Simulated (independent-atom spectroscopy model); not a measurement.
Simulated: specular X-ray reflectivity by Parratt recursion with Névot-Croce roughness and Henke factors; no beam divergence or background; θ is the grazing angle of incidence, not 2θ. Photon energy 17479.3 eV (λ = 0.7093 Å).

Question: A film of MoS₂ lies on Si (density 2.33 g/cm³, roughness 0.94 nm). What thickness, density and surface roughness give this curve?

(θ (°), log₁₀ R): (0.070, -0.01), (0.090, -0.01), (0.110, -0.03), (0.130, -0.13), (0.150, -0.62), (0.170, -1.84), (0.190, -1.41), (0.210, -1.53), (0.230, -2.09), (0.250, -2.63), (0.270, -2.32), (0.290, -2.29), (0.310, -2.57), (0.330, -3.09), (0.350, -3.16), (0.370, -2.95), (0.390, -2.98), (0.410, -3.27), (0.430, -3.67), (0.450, -3.66), (0.470, -3.52), (0.490, -3.57), (0.510, -3.81), (0.530, -4.12), (0.550, -4.13), (0.570, -4.03), (0.590, -4.09), (0.610, -4.29), (0.630, -4.53), (0.650, -4.57), (0.670, -4.52), (0.690, -4.57), (0.710, -4.74), (0.730, -4.93), (0.750, -5.00), (0.770, -4.99), (0.790, -5.04), (0.810, -5.18), (0.830, -5.33), (0.850, -5.42), (0.870, -5.44), (0.890, -5.50), (0.910, -5.62), (0.930, -5.75), (0.950, -5.84), (0.970, -5.89), (0.990, -5.96), (1.010, -6.06), (1.030, -6.18), (1.050, -6.27), (1.070, -6.35), (1.090, -6.42), (1.110, -6.52), (1.130, -6.62), (1.150, -6.72), (1.170, -6.81), (1.190, -6.89), (1.210, -6.98), (1.230, -7.09), (1.250, -7.19)

Answer: The curve was made with thickness 19.6 nm, density 4.41 g/cm³ and roughness 0.57 nm. In a fit the fringe spacing fixes the thickness, the fringe contrast, and the critical angle where the film's is the higher one, the density, and the decay at high angle the roughness. Three successive clear minima on this grid, from 0.43° to 0.65°, give λ/(2Δsin θ) ≈ 18 nm without a refraction correction.
